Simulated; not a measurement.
How far is this TaTi3Ge8 from the hull?

These are results of an electronic-structure code, DFT PBE, scalar-relativistic, plane waves, PAW, not measurements. All cells share a 420 eV cutoff and Γ-centred k meshes spaced at most about 0.3 Å⁻¹ (about 0.25 or finer for metals, 2π included). No spin polarisation.

Energies over the elements count from the elements' standard structures at the same level, with no fitted energy shifts.

All energies are static (0 K, no zero-point motion). For metals, differences of a few meV/atom aren't resolved. These runs have no spin–orbit coupling, which can matter for Ta.

The competitors are the elements and 11 reference phases of this chemical system (from databases or known types, among them Ta3Ge, Ta5Ge3, TaGe2, TaTi, TaTi3, Ti3Ge, Ti5Ge3, Ti5Ge4), relaxed at the same level; other known phases may be missing.

The candidate was reached from: Ti/Ta ordered on a cell of TiGe2.

```yaml
crystal:
  lattice:
    - [4.33555, -4.42161, 0.00000]
    - [4.33555, 4.42161, 0.00000]
    - [0.00000, 0.00000, 5.07148]
  atoms:
    - { symbol: Ti, position: [0.00000, 0.00000, 0.00000] }
    - { symbol: Ti, position: [0.50000, 0.00000, 0.25243] }
    - { symbol: Ti, position: [0.00000, 0.50000, 0.74757] }
    - { symbol: Ta, position: [0.50000, 0.50000, 0.50000] }
    - { symbol: Ge, position: [0.83252, 0.83252, 0.50000] }
    - { symbol: Ge, position: [0.33208, 0.33208, 0.00000] }
    - { symbol: Ge, position: [0.16748, 0.16748, 0.50000] }
    - { symbol: Ge, position: [0.66792, 0.66792, 0.00000] }
    - { symbol: Ge, position: [0.66736, 0.16387, 0.75368] }
    - { symbol: Ge, position: [0.16387, 0.66736, 0.24632] }
    - { symbol: Ge, position: [0.33264, 0.83613, 0.75368] }
    - { symbol: Ge, position: [0.83613, 0.33264, 0.24632] }
```

The lowest competing mixture at this composition:

```json
{"phase": "TaGe2", "space group": "P6_222 (No. 180)", "source": "COD", "share of atoms": "0.2500", "ΔE_f (eV/atom)": "-0.222"}
{"phase": "TiGe2", "space group": "Fddd (No. 70)", "source": "COD", "share of atoms": "0.7500", "ΔE_f (eV/atom)": "-0.424"}
```

Question: What are the hull's energy here, the candidate's formation energy and its margin?

Answer: The hull lies at -0.373 eV/atom, the weighted sum of the last column. The candidate has -0.375 eV/atom, which is level with it within the noise. The candidate matches no cell in the subsets of the Crystallography Open Database and the Materials Project at hand.
